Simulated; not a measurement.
Sr2TaNO3 in space group Immm (No. 71; Pearson symbol oI14) at seven volumes, DFT-PBEsol with PAW potentials, shape and atoms relaxed at each. One row is withheld.

```json
[
 {"V (Å³/atom)": "13.189", "P (GPa)": "17.21", "gap on the k-mesh (eV)": "0.34"},
 {"V (Å³/atom)": "13.623", "P (GPa)": "?", "gap on the k-mesh (eV)": "?"},
 {"V (Å³/atom)": "14.058", "P (GPa)": "4.79", "gap on the k-mesh (eV)": "0.52"},
 {"V (Å³/atom)": "14.493", "P (GPa)": "0.00", "gap on the k-mesh (eV)": "0.59"},
 {"V (Å³/atom)": "14.928", "P (GPa)": "-4.00", "gap on the k-mesh (eV)": "0.64"},
 {"V (Å³/atom)": "15.362", "P (GPa)": "-7.29", "gap on the k-mesh (eV)": "0.69"},
 {"V (Å³/atom)": "15.797", "P (GPa)": "-9.95", "gap on the k-mesh (eV)": "0.72"}
]
```

Question: Fit the shown pressures and predict the withheld one.

Answer: Third-order Birch–Murnaghan: P = (3/2)B₀(x^(7/2) − x^(5/2))[1 + (3/4)(B′ − 4)(x − 1)] with x = (V₀/V)^(2/3). Least squares on the six rows gives V₀ = 14.493 Å³/atom, B₀ = 144.1 GPa, B′ = 5.04. At V = 13.623, x = 1.0421 and P = 10.43 GPa. The run itself gave 10.47 GPa.

Question: Do the same for the gap.

Answer: A parabola in y = ln(V/V₀) gives E_g = 0.59 + (2.1)y + (-6)y² eV; at y = -0.0619 that is 0.44 eV. The run gave 0.44 eV.

The workflow started from a Materials Project entry (that database holds measured and hypothetical structures alike); the Crystallography Open Database copy checked does not list it. With N and O taken as one species the cell has the higher symmetry I4/mmm, so it may be an ordered model of a mixed-site phase. Its standing as an ambient phase is unchecked. The PBEsol relaxation kept the symmetry of its start. At this level the phase is dynamically unstable (imaginary phonons). The run is not spin-polarised. Spin–orbit coupling is left out wherever it is not named.

Potentials: the later of the program's two PAW sets.
